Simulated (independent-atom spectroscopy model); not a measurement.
Peak areas are calculated for a homogeneous solid (computed cross sections, dipole angular factors, TPP-2M paths, tabulated binding energies of the elements, no chemical shifts). The TPP-2M gap parameter is set to 0, which shortens the paths if the solid is an insulator. At this photon energy non-dipole terms are ignored and TPP-2M is extrapolated. Listed are full shells bound by more than 14 eV, with kinetic energy above 150 eV and area above 1 % of the strongest (a doublet is listed only if both partners pass the cuts on binding and kinetic energy, and then whole if its stronger partner passes 1 %); Auger lines and the 2s levels of N, O and F are left out, and shallow levels are bands in real solids. Conditions: photon energy 5414.7 eV, 54.7° between source and analyser; density 7.203 g/cm³.

Question: Which composition gives this spectrum?

```
binding energy (eV)  relative intensity
               88.6                13.1
               89.9                 1.5
               91.4                 7.1
               92.6                 1.1
              139.8                17.8
              178.6                 3.3
              192.0                 1.9
              253.5                 2.0
              780.5                 7.8
              795.7                 5.6
             1021.8                91.0
             1044.9                48.8
             1063.0                14.1
             1137.0                 7.7
             1196.2               100.0
             1293.0                 6.9
```

In this model the signal per atom, relative to the largest, is 0.547 for the peak at 1196.2, 1.00 for the peak at 1063.0.

A. BaZn₁₃
B. BaZn₂
C. BaZn₅
D. BaZn

Answer: A. Assignments: 88.6 Zn 3p3/2, 89.9 Ba 4d5/2, 91.4 Zn 3p1/2, 92.6 Ba 4d3/2, 139.8 Zn 3s, 178.6 Ba 4p3/2, 192.0 Ba 4p1/2, 253.5 Ba 4s, 780.5 Ba 3d5/2, 795.7 Ba 3d3/2, 1021.8 Zn 2p3/2, 1044.9 Zn 2p1/2, 1063.0 Ba 3p3/2, 1137.0 Ba 3p1/2, 1196.2 Zn 2s, 1293.0 Ba 3s. Intensity over signal per atom gives Zn 100.0/0.547 ≈ 180, Ba 14.1/1.00 ≈ 14, in the ratio 13 : 1.
